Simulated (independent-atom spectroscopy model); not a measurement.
Simulated: specular X-ray reflectivity by Parratt recursion with Névot-Croce roughness and Henke factors; no beam divergence or background; θ is the grazing angle of incidence, not 2θ. Photon energy 8047.8 eV (λ = 1.5406 Å).

Question: A film of LiF lies on SrTiO₃ (density 5.12 g/cm³, roughness 0.29 nm). What thickness, density and surface roughness give this curve?

(θ (°), log₁₀ R): (0.070, 0.00), (0.090, 0.00), (0.110, 0.00), (0.130, 0.00), (0.150, 0.00), (0.170, 0.00), (0.190, -0.01), (0.210, -0.01), (0.230, -0.06), (0.250, -0.05), (0.270, -0.23), (0.290, -0.10), (0.310, -0.41), (0.330, -0.70), (0.350, -0.90), (0.370, -1.88), (0.390, -1.58), (0.410, -1.36), (0.430, -1.82), (0.450, -2.95), (0.470, -1.86), (0.490, -1.83), (0.510, -2.50), (0.530, -2.96), (0.550, -2.16), (0.570, -2.20), (0.590, -2.97), (0.610, -3.15), (0.630, -2.44), (0.650, -2.49), (0.670, -3.25), (0.690, -3.44), (0.710, -2.70), (0.730, -2.73), (0.750, -3.42), (0.770, -3.79), (0.790, -2.95), (0.810, -2.93), (0.830, -3.51), (0.850, -4.22), (0.870, -3.21), (0.890, -3.11), (0.910, -3.58), (0.930, -4.74), (0.950, -3.46), (0.970, -3.28), (0.990, -3.64), (1.010, -5.10), (1.030, -3.74), (1.050, -3.46)

Answer: The curve was made with thickness 51.6 nm, density 2.57 g/cm³ and roughness 0.59 nm. In a fit the fringe spacing fixes the thickness, the fringe contrast the density (the film is lighter than the substrate, whose critical angle can dominate), and the decay at high angle the roughness. Three successive clear minima on this grid, from 0.85° to 1.01°, give λ/(2Δsin θ) ≈ 55 nm without a refraction correction.
